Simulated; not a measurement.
Sb:
```
Sb
1.0
    2.16094     1.24762     3.68851
   -2.16094     1.24762     3.68851
    0.00000    -2.49523     3.68851
Sb
2
Direct
  0.23566   0.23566   0.23566
  0.76434   0.76434   0.76434
```

Relaxed with PBEsol. Special points in fractions of this cell's reciprocal vectors: Γ (0.000, 0.000, 0.000); T (0.500, 0.500, 0.500); H2 (0.757, 0.243, 0.500); H0 (0.500, -0.243, 0.243); L (0.500, 0.000, 0.000); S0 (0.371, -0.371, 0.000); S2 (0.629, 0.000, 0.371); F (0.500, 0.000, 0.500).

### Question
List the band energies nearest the Fermi level at these points for plane-wave PAW PBEsol.

### Answer
In eV from the Fermi level; about four levels below and three above (degenerate sets whole), none deeper than 8.9 eV; points with the same levels are listed once.

```csv
k,below,above
Γ,-4.70 -1.92 -1.77 -1.77,2.36 2.85 2.85
T,-1.21 -1.21 -0.43,0.01 0.01 0.97
H2,-4.98 -4.90 -0.53,0.65 4.70 4.74
L,-1.73 -1.56 -0.27 -0.15,0.24 0.36 7.86
S0,-5.32 -3.15 -2.87,2.91 3.40 4.07
F,-7.86 -5.53 -3.72 -3.67,1.61 5.09 5.51
```

Space group R-3m (A7 (α-As type)). The PBEsol relaxation kept the symmetry of its start. The Fermi level of a semimetal is unsure by some 0.05 eV on such meshes. Spin–orbit coupling is left out wherever it is not named.

Potentials: the earlier of the program's two PAW sets. The files were generated under PBE; for other functionals the program regenerates the frozen cores, and for LDA and PBEsol the local potential too.
